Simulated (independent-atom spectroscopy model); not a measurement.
Neutron scattering length density of Sc₂Si₂O₇

Material: Sc₂Si₂O₇, density 3.299 g/cm³ (from a cell in the Crystallography Open Database). Calculated from tabulated bound coherent scattering lengths (real part) and cross sections, with absorption scaled as 1/v; nuclear scattering only.

Wavelength 10 Å.

```
Scattering length density                                : 5.63 × 10⁻⁶ Å⁻²
Critical q                                               : 0.0168 Å⁻¹
Absorption coefficient                                   : 2.37 cm⁻¹
Incoherent coefficient                                   : 0.0693 cm⁻¹
N × coherent cross section (no crystal structure)        : 0.554 cm⁻¹
1/e length, absorption and incoherent                    : 4.10 mm
X-ray scattering length density at Cu Kα (rₑNΣf₁, Henke) : 27.7 × 10⁻⁶ Å⁻²
```
